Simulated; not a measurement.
KCl (rock salt, Fm-3m) under volume change, DFT-PBE with PAW potentials, scaled uniformly.

```tsv
V (Å³/atom)	E − E(relaxed) (meV/atom)	P (GPa)	gap on the k-mesh (eV)
29.563	16.0	1.92	5.38
30.537	?	?	?
31.512	1.6	0.53	5.15
32.487	0.0	0.00	5.05
33.461	1.4	-0.45	4.95
34.436	5.3	-0.82	4.86
35.410	?	?	?
```

Fill in the missing entries.


- 35.410, E − E(relaxed) (meV/atom): 11.3
- 35.410, P (GPa): -1.14
- 35.410, gap on the k-mesh (eV): 4.78
- 30.537, E − E(relaxed) (meV/atom): 6.7
- 30.537, P (GPa): 1.17
- 30.537, gap on the k-mesh (eV): 5.26

What does a third-order Birch–Murnaghan fit give for V₀, B₀ and B′?

V₀ = 32.49 Å³/atom, B₀ = 16.3 GPa, B′ = 4.8.

How does the gap respond to pressure near equilibrium?

dE_g/d ln V ≈ -3.3 eV, so dE_g/dP = −(dE_g/d ln V)/B₀ ≈ 200 meV/GPa (for the gap sampled on this mesh).

The cell was relaxed with PBE under the symmetry of its start.

Potentials: the later of the program's two PAW sets.
